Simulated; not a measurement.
# W₂CF₂ as a free-standing sheet: computed properties

W2CF2:
```xyz
5
Lattice="2.9792 0.0000 0.0000 -1.4896 2.5801 0.0000 0.0000 0.0000 37.0000" Properties=species:S:1:pos:R:3 pbc="T T F"
F      0.0000     0.0000    15.7433
W      1.4896     0.8600    17.2913
C      0.0000     0.0000    18.5000
W      0.0000     1.7201    19.7087
F      0.0000     0.0000    21.2567
```
Free-standing layer in the xy plane with vacuum along z and no interaction between images.

Method: DFT-PBE with PAW potentials. Lattice and atoms are relaxed at this level; other levels are named.

Structure:

```
Item                                         Value
-------------------------------------  -----------
In-plane lattice                       a = 2.979 Å
Distance between the outermost nuclei       5.51 Å
```

Electronic structure:

```
Item                             Value
----------------------------  --------
Electronic character          metallic
Work function                  5.51 eV
Gap with spin–orbit coupling      none
```

Phonons:

```
Item                                               Result
-----------------------------  --------------------------
Highest zone-centre frequency                    685 cm⁻¹
Dynamical stability at Γ       unstable, down to 84i cm⁻¹
```

Space group P-3m1 (M2XT2 MXene (hcp sites)-type). The layer was typed in or built on a layer type; whether it exists free-standing was not checked. Symmetry was held in the PBE relaxation. The run is not spin-polarised. No Hubbard U is applied. As this level gives no gap, phonon frequencies hold no LO–TO term and depend on the k-mesh and smearing (Fermi–Dirac, 0.1 eV here). Scalar-relativistic: spin–orbit coupling is off unless named, which matters more the heavier the elements.

Potentials: the later of the program's two PAW sets.
